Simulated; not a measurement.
K2PtCl4:
Space group P4/mmm (No. 123); a = 6.957 Å, b = 6.957 Å, c = 4.130 Å, α = 90.00°, β = 90.00°, γ = 90.00°

| atom | site | symmetry | x | y | z |
|---|---|---|---|---|---|
| K | 2e | mmm. | 0.0000 | 0.5000 | 0.5000 |
| Pt | 1a | 4/mmm | 0.0000 | 0.0000 | 0.0000 |
| Cl | 4j | m.2m | 0.2333 | 0.2333 | 0.0000 |

Relaxed with PBEsol.

Task: Decompose the optical modes at the zone centre into irreducible representations, and say which are infrared and Raman allowed.

Result: Point group 4/mmm: Γ_opt = A1g + A2g + 2A2u + B1g + B1u + B2g + B2u + Eg + 4Eu. Infrared: A2u, Eu. Raman: A1g, B1g, B2g, Eg.

Task: Assign frequencies (DFPT, plane-wave PAW PBEsol; without the LO–TO term).

Result: Eg 77, Eu 83, A2g 85, A2u 94, B2u 100, Eu 105, B1u 117, A2u 159, Eu 182, B1g 185, B2g 310, Eu 324, A1g 334 cm⁻¹.

Subscripts of B labels follow the axes of the standard setting.

The workflow started from a Materials Project entry (that database holds measured and hypothetical structures alike); the Crystallography Open Database files this formula in space group No. 123, but the cells were not matched. Its standing as an ambient phase is unchecked. Symmetry was held in the PBEsol relaxation; of distortions, only those at the zone centre were tested. No spin polarisation was allowed. Scalar-relativistic: spin–orbit coupling is off unless named, which matters more the heavier the elements.

Potentials: the later of the program's two PAW sets.
